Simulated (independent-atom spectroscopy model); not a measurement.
Data sheet for Sm₄CdIr from an independent-atom model

Density 9.063 g/cm³ (from a DFT-relaxed cell); formula mass 906 g/mol; mass fractions Sm 66.4 %, Cd 12.4 %, Ir 21.2 %.

**X-ray fluorescence.** Simulated primary fluorescence of a thick homogeneous sample (Sherman equation, xraylib cascade cross sections); no secondary enhancement or detector response. Only a fixed set of main lines is modelled (Kα, Kβ; from Sc Lℓ, Lη, Lα, Lβ1-4,6,15, Lγ1-3; from Gd Mα and Mβ, which are rough), and Siegbahn partners within 80 eV are merged at their weighted mean. Lines under 1 keV or 0.3 % are left out.

Conditions: 17.479 keV photons, incidence 90°, take-off 30° from the surface.

| energy (keV) | assignment | relative intensity | depth (μm) |
| --- | --- | --- | --- |
| 1.979 | Ir Mα1,2 | 1.7 | 0.22 |
| 2.052 | Ir Mβ | 0.76 | 0.23 |
| 3.133 | Cd Lα1,2 | 0.86 | 0.46 |
| 3.317 | Cd Lβ1 | 0.39 | 0.52 |
| 4.993 | Sm Lℓ | 1.9 | 1.1 |
| 5.589 | Sm Lη | 0.96 | 1.5 |
| 5.633 | Sm Lα1,2 | 62.3 | 1.5 |
| 6.196 | Sm Lβ4 | 8.5 | 1.9 |
| 6.206 | Sm Lβ1 | 46.9 | 1.9 |
| 6.317 | Sm Lβ3 | 13.0 | 2.0 |
| 6.370 | Sm Lβ6 | 0.78 | 2.0 |
| 6.587 | Sm Lβ2,15 | 14.8 | 2.2 |
| 7.183 | Sm Lγ1 | 6.4 | 1.5 |
| 7.482 | Sm Lγ2,3 | 3.6 | 1.3 |
| 8.041 | Ir Lℓ | 3.6 | 1.4 |
| 9.167 | Ir Lα1,2 | 100.0 | 1.9 |
| 9.650 | Ir Lη | 1.8 | 2.2 |
| 10.510 | Ir Lβ4 | 10.1 | 2.6 |
| 10.525 | Ir Lβ6 | 1.6 | 2.6 |
| 10.708 | Ir Lβ1 | 82.3 | 2.7 |
| 10.868 | Ir Lβ3 | 12.9 | 2.8 |
| 10.919 | Ir Lβ2,15 | 27.0 | 2.8 |
| 12.513 | Ir Lγ1 | 19.5 | 3.4 |
| 12.841 | Ir Lγ2 | 3.2 | 3.3 |
| 12.924 | Ir Lγ3 | 4.1 | 3.3 |

The depth is the 1/e sampling depth of each line in this geometry.

**Photoelectron survey.** Simulated survey. Each area is atoms × Dirac-Hartree-Slater cross section × dipole angular factor (unpolarised light) × TPP-2M mean free path, with flat transmission and tabulated elemental binding energies, so there are no chemical shifts. The TPP-2M gap parameter is set to 0, which shortens the paths if the solid is an insulator. At this photon energy non-dipole terms are ignored and TPP-2M is extrapolated. Listed are full shells bound by more than 14 eV, with kinetic energy above 150 eV and area above 1 % of the strongest (a doublet is listed only if both partners pass the cuts on binding and kinetic energy, and then whole if its stronger partner passes 1 %); Auger lines and the 2s levels of N, O and F are left out, and shallow levels are bands in real solids.

Conditions: photon energy 9251.7 eV, 45° between source and analyser.

Peaks as binding energy (eV) (assignment, relative intensity): 21.3 (Sm 5p, 2.1), 37.4 (Sm 5s, 1.1), 63.9 (Cd 4p, 1.1), 129.0 (Sm 4d, 6.6), 247.4 (Sm 4p3/2, 9.4), 265.6 (Sm 4p1/2, 5.7), 296.3 (Ir 4d5/2, 3.5), 311.9 (Ir 4d3/2, 2.6), 347.2 (Sm 4s, 6.0), 495.8 (Ir 4p3/2, 5.2), 577.8 (Ir 4p1/2, 3.1), 618.4 (Cd 3p3/2, 3.8), 652.6 (Cd 3p1/2, 2.2), 691.1 (Ir 4s, 2.7), 772.0 (Cd 3s, 3.0), 1083.4 (Sm 3d5/2, 17.9), 1110.9 (Sm 3d3/2, 13.1), 1419.8 (Sm 3p3/2, 39.5), 1541.0 (Sm 3p1/2, 23.3), 1723.0 (Sm 3s, 21.8), 2040.0 (Ir 3d5/2, 14.4), 2116.0 (Ir 3d3/2, 10.7), 2551.0 (Ir 3p3/2, 18.3), 2909.0 (Ir 3p1/2, 10.3), 3174.0 (Ir 3s, 7.4), 3538.0 (Cd 2p3/2, 16.8), 3727.0 (Cd 2p1/2, 9.6), 4018.0 (Cd 2s, 10.1), 6716.0 (Sm 2p3/2, 100.0), 7312.0 (Sm 2p1/2, 49.1), 7737.0 (Sm 2s, 25.0).
